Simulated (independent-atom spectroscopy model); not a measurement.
X-ray reflectivity of TiN / SrTiO₃

Model calculation of the specular X-ray reflectivity by Parratt recursion with Névot-Croce roughness and Henke factors; no beam divergence or background; θ is the grazing angle of incidence, not 2θ. Photon energy 8047.8 eV; layers from the top.

```
 layer  density (g/cm³)  thickness (nm)  roughness of its top (nm)
   TiN             4.87            2.93                       0.29
SrTiO₃             5.12       substrate                       0.31
```

(θ (°), log₁₀ R): (0.100, -0.02), (0.150, -0.03), (0.200, -0.04), (0.250, -0.06), (0.300, -0.14), (0.350, -0.86), (0.400, -1.30), (0.450, -1.61), (0.500, -1.86), (0.550, -2.07), (0.600, -2.26), (0.650, -2.42), (0.700, -2.57), (0.750, -2.71), (0.800, -2.83), (0.850, -2.95), (0.900, -3.06), (0.950, -3.16), (1.000, -3.25), (1.050, -3.35), (1.100, -3.43), (1.150, -3.52), (1.200, -3.60), (1.250, -3.68), (1.300, -3.76), (1.350, -3.84), (1.400, -3.91), (1.450, -3.99), (1.500, -4.06), (1.550, -4.13), (1.600, -4.21), (1.650, -4.28), (1.700, -4.35), (1.750, -4.41), (1.800, -4.48), (1.850, -4.55), (1.900, -4.61), (1.950, -4.67), (2.000, -4.74), (2.050, -4.79)

The reflectivity stays below one half from 0.35° on. Away from its ends the grid shows no minima deeper than 0.02 in log₁₀ R, and log₁₀ R is -4.8 at 2.05°.
